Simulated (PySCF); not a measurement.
A molecule has these computed properties:

dipole moment (M06-2X/def2-TZVPD, PySCF; gas phase, geometry B3LYP-D3(BJ)/def2-SVP): 0.00 D
orbital gap (PBE/def2-TZVPD, PySCF; gas phase, geometry r2SCAN-D4/def2-SVP): 4.06 eV
mean static polarisability (PBE/def2-TZVPD, PySCF; gas phase, geometry B3LYP-D3(BJ)/def2-SVP): 85.1 bohr³
mean static polarisability (CAM-B3LYP/def2-TZVPD, PySCF; gas phase, geometry r2SCAN-D4/def2-SVP): 78.6 bohr³
dipole moment (PBE/def2-TZVPD, PySCF; gas phase, geometry r2SCAN-D4/def2-SVP): 0.00 D
orbital gap (M06-2X/def2-TZVPD, PySCF; gas phase, geometry B3LYP-D3(BJ)/def2-SVP): 7.97 eV
orbital gap (PBE/def2-TZVPD, PySCF; gas phase, geometry B3LYP-D3(BJ)/def2-SVP): 4.05 eV
mean static polarisability (M06-2X/def2-TZVPD, PySCF; gas phase, geometry B3LYP-D3(BJ)/def2-SVP): 78.5 bohr³
dipole moment (CAM-B3LYP/def2-TZVPD, PySCF; gas phase, geometry r2SCAN-D4/def2-SVP): 0.00 D

Problem. Identify it.
A) OY (SMILES [O]=[Y], multiplicity 2)
B) Cl2Y+ (SMILES [Cl][Y+][Cl])
C) F3Y (SMILES [F][Y]([F])[F])
D) Cl3Y (SMILES [Cl][Y]([Cl])[Cl])

Solution. D, Cl3Y (SMILES [Cl][Y]([Cl])[Cl]). The others differ: OY (SMILES [O]=[Y], multiplicity 2) has dipole moment 5.05 D (M06-2X/def2-TZVPD, PySCF; gas phase, geometry PBE-D3(BJ)/def2-TZVPD) and mean static polarisability 100 bohr³ (M06-2X/def2-TZVPD, PySCF; gas phase, geometry PBE-D3(BJ)/def2-TZVPD); Cl2Y+ (SMILES [Cl][Y+][Cl]) has mean static polarisability 57.1 bohr³ (PBE/def2-TZVPD, PySCF; gas phase, geometry B3LYP-D3(BJ)/def2-TZVP) and mean static polarisability 53.6 bohr³ (CAM-B3LYP/def2-TZVPD, PySCF; gas phase, geometry B3LYP-D3(BJ)/def2-TZVP); F3Y (SMILES [F][Y]([F])[F]) has mean static polarisability 30.4 bohr³ (CAM-B3LYP/def2-TZVPD, PySCF; gas phase, geometry PBE0-D3(BJ)/def2-TZVP) and mean static polarisability 34.4 bohr³ (PBE/def2-TZVPD, PySCF; gas phase, geometry B3LYP-D3(BJ)/def2-TZVP).
